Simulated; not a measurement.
The relaxed structure here is a generated cell of Pt: the first start was made by placing the elements on the sites of a structure type, and the end was not matched to a known phase here, so it may be hypothetical. Known forms of Pt include space group No. 225.

The end point of a relaxation of Pt. Space group Fddd (No. 70), AFLOW prototype A_oF8_70_a. These are PBE (plane waves to 420 eV, PAW, scalar-relativistic) values and carry that method's errors.

Space group Fddd, origin choice 1 (No. 70); a = 2.7467 Å, b = 4.7699 Å, c = 9.7096 Å, α = 90.00°, β = 90.00°, γ = 90.00°

```tsv
atom	site	symmetry	x	y	z
Pt	8a	222	0.0000	0.0000	0.0000
```
(The calculation used a cell of 2 atoms; values per cell refer to that cell.)

Volume per atom: 15.90 Å³
Band gap: no gap (metallic)
Density of states at the Fermi level: about 1.3 states/eV/atom (0.05 eV Fermi–Dirac broadening, 20×20×20 k-mesh)
Shortest distances: Pt–Pt 2.75 Å
k-mesh: 20×20×20

No spin polarisation in the result.

The run could not lose the symmetry of its start, so the end can be a saddle point.

All atoms sit on sites fixed by symmetry, so only the cell could relax.
